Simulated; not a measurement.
CaCd2P2 in space group P-3m1 (No. 164; Ca on 1a, Cd on 2d, P on 2d) under volume change, plane-wave PAW PBEsol, shape and atoms relaxed at each volume.

```
V (Å³/atom)  E − E(relaxed) (meV/atom)  P (GPa)  gap on the k-mesh (eV)
-----------  -------------------------  -------  ----------------------
19.694                               ?        ?                       ?
20.343                            17.0     4.44                    1.08
20.992                             4.0     2.04                    0.98
21.642                             0.0     0.00                    0.88
22.291                               ?        ?                       ?
22.940                            13.7    -3.22                    0.69
23.589                            29.4    -4.48                    0.60
```

Problem. Complete the blanks.

Solution. 
- 22.291, E − E(relaxed) (meV/atom): 3.6
- 22.291, P (GPa): -1.74
- 22.291, gap on the k-mesh (eV): 0.79
- 19.694, E − E(relaxed) (meV/atom): 40.5
- 19.694, P (GPa): 7.25
- 19.694, gap on the k-mesh (eV): 1.14

Problem. What does a third-order Birch–Murnaghan fit give for V₀, B₀ and B′?

Solution. V₀ = 21.64 Å³/atom, B₀ = 62.7 GPa, B′ = 4.3.

Problem. How does the gap respond to pressure near equilibrium?

Solution. dE_g/d ln V ≈ -3.1 eV, so dE_g/dP = −(dE_g/d ln V)/B₀ ≈ 49 meV/GPa (for the gap sampled on this mesh).

The first step of the workflow began from a Materials Project structure, measured or hypothetical; the Crystallography Open Database files this formula in space group No. 164, but the cells were not matched. Its standing as an ambient phase is unchecked. The cell was relaxed with PBEsol under the symmetry of its start; its stability against distortions is not shown here. Spin–orbit coupling is left out wherever it is not named.

Potentials: the later of the program's two PAW sets.
